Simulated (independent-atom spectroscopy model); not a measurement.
# Ion backscattering of YbSnHg

Material: YbSnHg, density 10.318 g/cm³ (from a DFT-relaxed cell). Calculated for a thin film: kinematic factor at the mean atomic weight, Rutherford cross section in the laboratory frame with L'Ecuyer screening, area = atoms × cross section. Energy loss, isotope splitting and nuclear resonances are left out, resolution is ideal, and atoms about as light as the ion give no peak.

Input settings:

```yaml
task: "rbs"
elements: ["Yb", "Sn", "Hg"]
counts: [1, 1, 1]
density: 10.318   # g/cm^3
ion: "He"
ion_energy: 2.3   # MeV
scattering_angle: 170   # deg
```

Conditions: 2.3 MeV ⁴He ions, scattering angle 170°.

```csv
energy (keV),assignment,relative intensity,kinematic factor,cross section (b/sr)
2012,Sn,39.3,0.8747,2.46
2098,Yb,76.7,0.9123,4.81
2125,Hg,100.0,0.9238,6.27
```

**Question.** How do the shares of the listed intensity compare with the atomic fractions?

**Answer.** Hg: 46.3 % of the intensity, 33.3 % of the atoms; Yb: 35.5 % of the intensity, 33.3 % of the atoms; Sn: 18.2 % of the intensity, 33.3 % of the atoms. The Rutherford cross section grows roughly as Z².
